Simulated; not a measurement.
With plane-wave PAW HSE06, ZnS in the rock salt structure (Fm-3m) relaxes to a = 5.078 Å. Zn has 6 nearest neighbours from 2.54 Å (octahedral); S has 6 nearest neighbours from 2.54 Å (octahedral).

The Kohn–Sham gap is 0.72 eV (indirect). The valence maximum lies on the K–Γ line, 50 % of the way from K and the conduction minimum at X (3 equivalent valleys).

An equation-of-state fit gives a bulk modulus of 95.3 GPa. Bader charges are Zn +1.07, S -1.07 e.

This is a known high-pressure phase of the composition, computed here at zero pressure and temperature. Symmetry was held in the HSE06 relaxation; whether a distortion lowers the energy is not shown. The hybrid was solved on a coarse mesh, the path and, where they were found, the r²SCAN edge points; its band edges are the extreme levels among these.

Potentials: the later of the program's two PAW sets.
